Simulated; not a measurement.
**ScF6: a first pass over candidate cells**

All numbers below come from DFT PBE, scalar-relativistic, plane waves, PAW. Each cell gets a short relaxation within its symmetry: 420 eV, a coarse mesh through Γ, smearing of 0.2 eV, at most 16 steps to 0.08 eV/Å and 0.8 GPa. No spin polarisation. Energies are free energies per atom, good to about 0.1 eV/atom between metallic cells, end volumes are rough, and groups of ends are read at 0.1 Å.

The candidates are structure types from databases with the species swapped, cells proposed by chemical analogy and random cells on Wyckoff sites, with guessed sizes.

| # | made from | sites | V start (Å³/atom) |
| --- | --- | --- | --- |
| 1 | random sites (P6/mmm) | Sc 1b; F 6j | 13.9 |
| 2 | random sites (P6/mmm) | Sc 1b; F 3f, 3g | 12.9 |
| 3 | random sites (P-1) | Sc 1f; F 2i, 2i, 2i | 14.9 |
| 4 | random sites (P6/m) | Sc 1a; F 6k | 15.4 |
| 5 | random sites (Fm-3m) | Sc 4b; F 24d | 15.1 |
| 6 | random sites (Fm-3m) | Sc 4a; F 24e | 13.3 |
| 7 | random sites (Pm-3m) | Sc 1b; F 3c, 3d | 13.1 |
| 8 | random sites (R3m) | Sc 3a; F 9b, 9b | 14.2 |
| 9 | SF6 cell (Im-3m) | Sc 2a; F 12e | 12.8 |
| 10 | proposed by analogy (Im-3m) | Sc 2a; F 12e | 12.0 |
| 11 | random sites (Amm2) | Sc 2a; F 8f, 4e | 14.6 |
| 12 | random sites (Pm-3m) | Sc 1a; F 3d, 3c | 12.0 |
| 13 | random sites (F-43m) | Sc 4c; F 16e, 4a, 4d | 14.1 |
| 14 | random sites (P-1) | Sc 1d; F 1e, 2i, 1g, 2i | 13.3 |
| 15 | MoCl6 cell (P-31m) | Sc 1b; F 6k | 12.3 |
| 16 | random sites (Cmmm) | Sc 2c; F 4i, 2b, 4h, 2a | 14.1 |
| 17 | proposed by analogy (P4/mmm) | Sc 1a; F 2h, 2g, 2f | 13.4 |
| 18 | random sites (P-6m2) | Sc 1a; F 6l | 14.3 |
| 19 | random sites (C2/m) | Sc 2c; F 8j, 4e | 15.2 |
| 20 | random sites (Im-3) | Sc 2a; F 12e | 13.2 |
| 21 | SmB6 cell (Pm-3m) | Sc 1b; F 6e | 12.0 |
| 22 | Zn6Mo cell (Fm-3m) | Sc 4a; F 24d | 13.2 |
| 23 | Ti6O cell (P-31m) | Sc 1a; F 6k | 14.3 |
| 24 | random sites (P-1) | Sc 1a; F 1d, 1h, 2i, 2i | 14.3 |
| 25 | random sites (I4/mmm) | Sc 2a; F 8h, 4d | 13.8 |
| 26 | proposed by analogy (I4/mmm) | Sc 2a; F 4e, 4c, 4d | 12.1 |
| 27 | random sites (P2) | Sc 1b; F 2e, 1d, 1b, 2e | 15.0 |
| 28 | random sites (P6/mmm) | Sc 1a; F 2e, 4h | 14.9 |
| 29 | random sites (P6/mmm) | Sc 1b; F 6i | 12.8 |
| 30 | YB6 cell (Pm-3m) | Sc 1a; F 6f | 12.5 |
| 31 | random sites (C2/m) | Sc 2d; F 4g, 4g, 4f | 14.7 |
| 32 | random sites (C2/m) | Sc 2a; F 4f, 2c, 2b, 4g | 13.6 |
| 33 | ReF6 cell (I4/mmm) | Sc 2a; F 4e, 8i | 16.8 |
| 34 | TeF6 cell (R-3) | Sc 3a; F 18f | 12.1 |
| 35 | random sites (P6mm) | Sc 1a; F 6d | 13.4 |
| 36 | random sites (P3m1) | Sc 1a; F 1c, 3d, 1b, 1c | 13.7 |
| 37 | proposed by analogy (P-31m) | Sc 2c; F 6k, 6k | 14.1 |
| 38 | random sites (P4mm) | Sc 1a; F 4f, 1b, 1a | 15.4 |
| 39 | random sites (C2/m) | Sc 2a; F 2d, 8j, 2c | 15.3 |
| 40 | random sites (R3m) | Sc 3a; F 18c | 13.5 |

Task: Which candidates end lowest after the short relaxation, and how do the others rank?

Result: The lowest end has space group P-31m (No. 162) and 17.9 Å³/atom; only candidate 37 reaches it. The lowest start before relaxing, candidate 37, is that one.

| # | E start (eV/atom) | E end (eV/atom) | end group | V end (Å³/atom) | finished | same end as |
| --- | --- | --- | --- | --- | --- | --- |
| 37 | 0.10 | 0.00 | P-31m | 17.9 | yes | - |
| 17 | 0.16 | 0.12 | P4/mmm | 15.2 | yes | - |
| 3 | 4.86 | 0.17 | P-1 | 14.6 | stopped early | - |
| 24 | 6.35 | 0.19 | P-1 | 15.1 | stopped early | - |
| 39 | 4.33 | 0.24 | C2/m | 13.0 | yes | - |
| 14 | 4.65 | 0.33 | P-1 | 12.8 | stopped early | - |
| 27 | 12.46 | 0.35 | P2 | 14.2 | stopped early | - |
| 26 | 0.46 | 0.37 | I4/mmm | 12.8 | yes | - |
| 11 | 4.51 | 0.39 | Amm2 | 12.7 | stopped early | - |
| 16 | 2.86 | 0.40 | Cmmm | 16.6 | stopped early | - |
| 19 | 3.60 | 0.41 | Fmmm | 11.4 | stopped early | - |
| 31 | 2.88 | 0.45 | C2/m | 10.7 | stopped early | - |
| 36 | 9.57 | 0.45 | P3m1 | 13.4 | stopped early | - |
| 8 | 5.24 | 0.47 | R3m | 14.0 | yes | - |
| 34 | 1.24 | 0.49 | R-3 | 13.2 | yes | - |
| 6 | 16.32 | 0.49 | Fm-3m | 16.5 | yes | - |
| 23 | 0.49 | 0.49 | P-31m | 14.3 | yes | - |
| 15 | 1.03 | 0.50 | P-31m | 13.6 | yes | 23 |
| 33 | 0.95 | 0.52 | Im-3m | 17.1 | yes | - |
| 9 | 3.03 | 0.52 | Im-3m | 16.5 | yes | 33 |
| 10 | 0.73 | 0.52 | Im-3m | 16.1 | yes | 33 |
| 5 | 0.92 | 0.62 | Fm-3m | 10.6 | yes | - |
| 22 | 0.74 | 0.62 | Fm-3m | 10.6 | yes | 5 |
| 28 | 1.14 | 0.62 | P6/mmm | 17.4 | yes | - |
| 32 | 0.86 | 0.64 | C2/m | 14.4 | stopped early | - |
| 25 | 1.17 | 0.66 | I4/mmm | 13.4 | yes | - |
| 12 | 0.67 | 0.67 | Pm-3m | 11.9 | yes | - |
| 7 | 0.70 | 0.67 | Pm-3m | 11.9 | yes | 12 |
| 29 | 0.79 | 0.72 | P6/mmm | 12.7 | yes | - |
| 2 | 1.02 | 0.73 | P6/mmm | 12.9 | yes | - |
| 40 | 6.48 | 0.78 | R3m | 11.4 | stopped early | - |
| 18 | 13.08 | 0.82 | P6/mmm | 20.6 | stopped early | - |
| 4 | 9.66 | 0.85 | P6/m | 12.6 | stopped early | - |
| 1 | 5.75 | 0.86 | P6/mmm | 14.3 | stopped early | - |
| 38 | 3.82 | 0.92 | P4mm | 16.0 | stopped early | - |
| 35 | 7.20 | 1.82 | P6mm | 11.1 | stopped early | - |
| 20 | 1.92 | 1.90 | Im-3m | 14.2 | yes | - |
| 30 | 3.08 | 2.14 | Pm-3m | 18.3 | yes | - |
| 21 | 3.04 | 2.14 | Pm-3m | 18.3 | yes | 30 |
| 13 | 3.34 | 2.25 | F-43m | 24.4 | yes | - |

Energies count from the lowest end; groups are read at 0.1 Å. Cells stopped early, at the step cap or the time limit, are upper bounds. Ends are matched loosely, so a merged end can be a slightly distorted copy, and ends listed apart can be strained forms of one structure.

Weakly bound directions are ill-defined at this level, which has no dispersion term (P-31m, P4/mmm), and this can change margins and order among such cells. Where a cell ran without spin, a magnetic state wasn't ruled out. The runs shown took about 12 CPU minutes on AMD EPYC 9R45 96-Core Processor (Zen 5), a shared host. Some candidate types were left out of the draw beforehand, so a known form may be missing.
